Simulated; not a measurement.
Relaxed FeS2 (marcasite type, space group Pnnm):

```yaml
crystal:
  lattice:
    - [4.36732, 0.00000, 0.00000]
    - [0.00000, 5.33312, 0.00000]
    - [0.00000, 0.00000, 3.34446]
  atoms:
    - { symbol: Fe, position: [0.00000, 0.00000, 0.00000] }
    - { symbol: Fe, position: [0.50000, 0.50000, 0.50000] }
    - { symbol: S, position: [0.20715, 0.37442, 0.00000] }
    - { symbol: S, position: [0.70715, 0.12558, 0.50000] }
    - { symbol: S, position: [0.29285, 0.87442, 0.50000] }
    - { symbol: S, position: [0.79285, 0.62558, 0.00000] }
```

Method: PBEsol (plane waves to 420 eV, PAW, scalar-relativistic). k mesh 6×5×8 (Γ-centred), Fermi-Dirac smearing 0.05 eV. As the smearing reaches across the gap at some points, energies and forces of such displacements shift with the k mesh and the smearing. FeS2 is run without spin polarisation. FeS2 was relaxed with its symmetry unable to fall. Relaxed FeS2 has the space group of a phase filed in the COD or a table of measured cells, and wasn't matched to it further.

One atom of the cell was then moved (with its periodic images), all else fixed, and the forces (eV/Å) came out as:

```csv
atom,Fx,Fy,Fz
Fe1,3.530,-1.971,4.174
Fe2,-0.092,0.295,0.801
S3,0.186,0.141,0.504
S4,-4.115,1.871,-6.411
S5,0.497,-0.238,0.379
S6,-0.006,-0.098,0.553
```

Task: Which atom was moved, and by which vector (Å)?

Result: S4, by (0.00, 0.00, 0.53), 0.53 Å in all.

(For displaced atoms, the force is minus the slope of the energy, and its curvature is a force constant, which sets phonon frequencies.)
